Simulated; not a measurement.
VAs$_{4}$Si$_{2}$:
```
CELL_PARAMETERS angstrom
      3.64245     0.00000     0.00000
     -1.82123     3.15446     0.00000
      0.00000     0.00000    46.00000
ATOMIC_POSITIONS crystal
  As 0.33333 0.66667 0.39341
  Si 0.66667 0.33333 0.41748
  As 0.66667 0.33333 0.46878
  V  0.00000 0.00000 0.50000
  As 0.66667 0.33333 0.53122
  Si 0.66667 0.33333 0.58252
  As 0.33333 0.66667 0.60659
```
The run is spin-polarised; directions of the spins, atom by atom: 0 0 0 ↑ 0 0 0.
Free-standing layer in the xy plane with vacuum along z and no interaction between images.

Relaxed with PBE.

Problem. Tabulate the total density of states from PBE (plane waves, PAW).

Solution. States/eV per cell of 7 atoms, means over 0.25 eV bins, energy of the bin centre from the valence-band maximum.

```tsv
E (eV)	total
-7.90	0.84
-7.65	1.63
-7.40	2.51
-7.15	1.94
-6.90	1.45
-6.65	2.13
-6.40	2.16
-6.15	0.46
-5.90	0.44
-5.65	0.46
-5.40	0.56
-5.15	1.41
-4.90	0.74
-4.65	4.51
-4.40	1.59
-4.15	3.82
-3.90	2.18
-3.65	5.11
-3.40	3.57
-3.15	5.11
-2.90	3.47
-2.65	5.36
-2.40	5.02
-2.15	5.62
-1.90	4.34
-1.65	5.32
-1.40	6.49
-1.15	7.26
-0.90	6.48
-0.65	3.13
-0.40	3.47
-0.15	1.40
0.10	0.02
0.35	1.84
0.60	3.09
0.85	2.59
1.10	1.42
1.35	2.75
1.60	5.02
1.85	7.55
2.10	5.77
2.35	5.13
2.60	6.18
2.85	4.30
3.10	5.70
3.35	3.41
3.60	2.66
3.85	2.42
4.10	5.23
4.35	5.82
4.60	5.72
4.85	2.86
```

Space group P-6m2 (MA2Z4 (prismatic core, outer Z over the empty site)-type). The layer was typed in or built on a layer type; whether it exists free-standing was not checked. Symmetry was held in the PBE relaxation; its stability against distortions is not shown here. Magnetic state: ferromagnetic, chosen from 2 collinear starts compared on coarse meshes (ties went to the first, and starts can fall back to one state), not a proven ground state. Scalar-relativistic: spin–orbit coupling is off unless named, which matters more the heavier the elements.

Potentials: the later of the program's two PAW sets.
